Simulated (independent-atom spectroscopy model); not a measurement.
Angle-resolved photoemission from 3.5 nm Pd on SiC

Model calculation of the angle-resolved photoelectron peak ratio of a uniform film on a substrate, with effective attenuation lengths from TPP-2M inelastic mean free paths (nominal band gaps) corrected for elastic scattering by the single-scattering albedo, Dirac-Hartree-Slater cross sections, magic-angle geometry in the dipole approximation. Angles are from the surface normal. Film Pd (11.18 g/cm³) on SiC (3.21 g/cm³), photon energy 1486.7 eV, peaks Pd 3d5/2 (film) and C 1s (substrate).

Attenuation lengths: 1.24 nm for the film peak in the film, 1.29 nm for the substrate peak in the film and 2.32 nm in the substrate.

The ratio is R = R∞·[1 − exp(−d/(L_f cos θ))]/exp(−d/(L_s cos θ)), with L_f and L_s the first two lengths and R∞ = 6.656 the ratio of the bulk signals, which holds the third.

| emission angle (°) | film/substrate ratio |
| --- | --- |
| 0 | 94.2 |
| 10 | 98.5 |
| 20 | 113 |
| 30 | 147 |
| 40 | 224 |
